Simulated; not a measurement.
# Is this Sc₃Cu stable against decomposition?

All numbers below come from an electronic-structure code, DFT PBE, scalar-relativistic, plane waves, PAW. Settings: cutoff 420 eV, Γ-centred meshes spaced at most about 0.3 Å⁻¹, and about 0.25 Å⁻¹ or finer for metals (2π included), Gaussian smearing. No spin polarisation.

Formation energies are uncorrected and refer to the elements' standard structures at the same level.

These are static total energies at zero pressure.

The competitors are the elements and 2 reference phases of this chemical system (from databases or known types: ScCu, ScCu2), relaxed at the same level; other known phases may be missing.

The candidate was reached from: GdPb3 type (Pm-3m).

```cif
data_structure
_symmetry_space_group_name_H-M 'Pm-3m'
_symmetry_Int_Tables_number 221
_cell_length_a 4.3449
_cell_length_b 4.3449
_cell_length_c 4.3449
_cell_angle_alpha 90.000
_cell_angle_beta 90.000
_cell_angle_gamma 90.000
_cell_volume 82.03
loop_
_atom_site_label
_atom_site_type_symbol
_atom_site_symmetry_multiplicity
_atom_site_Wyckoff_symbol
_atom_site_fract_x
_atom_site_fract_y
_atom_site_fract_z
_atom_site_occupancy
Sc1 Sc 3 c 0.00000 0.50000 0.50000 1
Cu1 Cu 1 a 0.00000 0.00000 0.00000 1
```

Q: Is it stable, and against what?

A: Not stable. Its formation energy is 0.038 eV/atom. The lowest competing mixture at this composition is this:

| phase | space group | source | share of atoms | ΔE_f (eV/atom) |
| --- | --- | --- | --- | --- |
| Sc | - | element | 0.5000 | 0.000 |
| ScCu | Pm-3m (No. 221) | COD | 0.5000 | -0.284 |

The mixture lies at -0.142 eV/atom, and the candidate lies 180 meV/atom above it. The candidate matches no cell in the subsets of the Crystallography Open Database and the Materials Project at hand. It is metastable at best. Whether it is a true minimum wasn't tested by phonons. It has the Cu3Au (L1_2) type.
